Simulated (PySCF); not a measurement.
# C3H5+ cation (SMILES C=[C+]C, charge +1, singlet): properties at several levels of theory

**Molecular properties.** Highest occupied level: -16.39 eV (M06-2X/def2-TZVPD, PySCF) [1]. Highest occupied level: -13.81 eV (PBE/def2-TZVPD, PySCF) [2]. Mean static polarisability: 32.5 bohr³ (M06-2X/def2-TZVPD, PySCF) [1]. Mean static polarisability: 33.5 bohr³ (PBE/def2-TZVPD, PySCF) [2]. Orbital gap: 8.03 eV (M06-2X/def2-TZVPD, PySCF) [1]. Orbital gap: 3.36 eV (PBE/def2-TZVPD, PySCF) [2].

[1] gas phase, geometry TPSSh-D3(BJ)/def2-TZVP. [2] gas phase, geometry PBE0-D3(BJ)/def2-TZVP.

Levels differ between rows, so values are not all on one footing.
